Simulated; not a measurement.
ZnF2:
```yaml
crystal:
  lattice:
    - [4.63051, 0.00000, 0.00000]
    - [0.00000, 4.63051, 0.00000]
    - [0.00000, 0.00000, 3.08771]
  atoms:
    - { symbol: Zn, position: [0.50000, 0.50000, 0.50000] }
    - { symbol: Zn, position: [0.00000, 0.00000, 0.00000] }
    - { symbol: F, position: [0.69675, 0.69675, 0.00000] }
    - { symbol: F, position: [0.30325, 0.30325, 0.00000] }
    - { symbol: F, position: [0.80325, 0.19675, 0.50000] }
    - { symbol: F, position: [0.19675, 0.80325, 0.50000] }
```

Relaxed with LDA.

Question: Give the optical modes at the zone centre with their infrared and Raman activity from DFPT, LDA in a plane-wave PAW code.

Answer: Transverse frequencies, without the LO–TO term; a row sums one degenerate level.

```
ω (cm⁻¹)  degeneracy  IR ((D/Å)²/amu)  Raman (Å⁴/amu)  activity  symmetry
--------  ----------  ---------------  --------------  --------  --------
49                 1             0.00               0    silent       B1g
117                1             0.00               0    silent       B1u
161                2             7.25               0        IR        Eu
240                1             0.00               0    silent       A2g
251                2             0.30               0        IR        Eu
256                2             0.00             1.5     Raman        Eg
311                1            11.20               0        IR       A2u
355                1             0.00             2.7     Raman       A1g
374                1             0.00               0    silent       B1u
406                2            13.14               0        IR        Eu
533                1             0.00            0.22     Raman       B2g
```

Question: How high does the top mode go among those that the LO–TO term moves?

Answer: 516 cm⁻¹ for q along x, 516 cm⁻¹ for q along y, 480 cm⁻¹ for q along z.

Space group P4_2/mnm (rutile). The LDA relaxation kept the symmetry of its start; phonons on a q-mesh show no instability.

Potentials: the later of the program's two PAW sets.
